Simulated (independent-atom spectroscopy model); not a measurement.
Calculated core-loss signals from Born partial cross sections, each subshell integrated from its own tabulated edge; fine structure, white lines and giant resonances are missing. Listed are K, p, d and f edges from 35 to 3200 eV; where a pair is split by more than 0.35 of the window only the lower edge is given, and overlap of windows is ignored. Conditions: 100 keV beam, collection semi-angle 10 mrad, window 50 eV.

Task: Which composition gives this spectrum?

```csv
edge (eV),relative intensity
40,100.0
103,1.3
454,0.58
573,0.61
821,0.029
```

In this model the signal per atom, relative to the largest, is 1.00 for the peak at 40, 0.00461 for the peak at 454.

A. Ti₂Te₃
B. Ti₃Te₄
C. Ti₅Te₄
D. Ti₅Te₈

Result: C. Assignments: 40 Te N4,5, 103 Te N2,3, 454 Ti L2,3, 573 Te M4,5, 821 Te M3. Intensity over signal per atom gives Te 100.0/1.00 ≈ 100, Ti 0.58/0.00461 ≈ 120, in the ratio 4 : 5.
